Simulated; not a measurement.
Cu$_{3}$Pt (Cu3Au type)

```
CELL_PARAMETERS angstrom
      3.72787     0.00000     0.00000
      0.00000     3.72787     0.00000
      0.00000     0.00000     3.72787
ATOMIC_POSITIONS crystal
  Cu 0.00000 0.50000 0.50000
  Cu 0.50000 0.00000 0.50000
  Cu 0.50000 0.50000 0.00000
  Pt 0.00000 0.00000 0.00000
```

E(V) scan at fixed shape, V₀ the volume above. Symmetry pins the atoms to their sites.

All values below come from PBE (plane waves to 420 eV, PAW, scalar-relativistic). k mesh 13×13×13 (Γ-centred), Fermi-Dirac smearing 0.05 eV. The energy includes the smearing's −TS. Compression counts positive. Cu3Pt is run without spin polarisation. Cu3Pt was relaxed with its symmetry unable to fall. Spin-orbit coupling is left out, though Pt is heavy. The zero of ΔE is the relaxed starting cell. The last digit holds for this mesh only.

```
V (Å³/atom)  ΔE (meV/atom)
-----------  -------------
11.656            withheld
11.980                44.8
12.304                18.9
12.628                 4.5
12.952                 0.0
13.275                 4.0
13.599                15.3
13.923                32.9
14.247                55.8
```

Problem. Fit a third-order Birch-Murnaghan form (E₀, V₀, B₀, B₀′ free) to the given rows and predict ΔE at V = 11.656.

Solution. Least squares on the 8 given rows: ΔE = E₀ + (9V₀B₀/16)·y²·[2 + (B₀′ − 4)y], y = (V₀/V)^(2/3) − 1, with V₀ = 12.953 Å³/atom, B₀ = 167.7 GPa (160.2 GPa = 1 eV/Å³; the term in eV is multiplied by 1000), B₀′ = 5.09, E₀ = 0.01 meV/atom; root-mean-square residual 0.03 meV/atom. At 11.656 the fit gives 84.2 meV/atom; the calculation gives 84.2 meV/atom, the same to the digits shown. For the pressure the fit gives 23.2 GPa against the computed 23.2 GPa.

(A scan under strain: stresses follow from slopes of the energy per volume, elastic moduli from its curvatures.)
